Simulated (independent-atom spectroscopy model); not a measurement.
Calculated: angle-resolved photoelectron peak ratio of a uniform film on a substrate, with effective attenuation lengths from TPP-2M inelastic mean free paths (nominal band gaps) corrected for elastic scattering by the single-scattering albedo, Dirac-Hartree-Slater cross sections, magic-angle geometry in the dipole approximation. Angles are from the surface normal. Film Nb₂O₅ (4.41 g/cm³) on GaAs (5.32 g/cm³), photon energy 1486.7 eV, peaks O 1s (film) and Ga 2p3/2 (substrate).

Attenuation lengths: 1.69 nm for the film peak in the film, 0.801 nm for the substrate peak in the film and 0.826 nm in the substrate.

Question: The model is R = R∞·[1 − exp(−d/(L_f cos θ))]/exp(−d/(L_s cos θ)), with L_f and L_s the lengths of the film and substrate peaks in the film, and R∞ = 0.6295 the ratio of the two bulk signals. How thick is the film?

| emission angle (°) | film/substrate ratio |
| --- | --- |
| 0 | 1.72 |
| 10 | 1.78 |
| 20 | 1.98 |
| 30 | 2.42 |
| 40 | 3.32 |
| 45 | 4.15 |
| 50 | 5.49 |
| 55 | 7.89 |

Answer: d = 1.3 nm. At normal emission 1 − exp(−d/L_f) = 0.538 and exp(−d/L_s) = 0.197, which gives R ≈ 1.72.
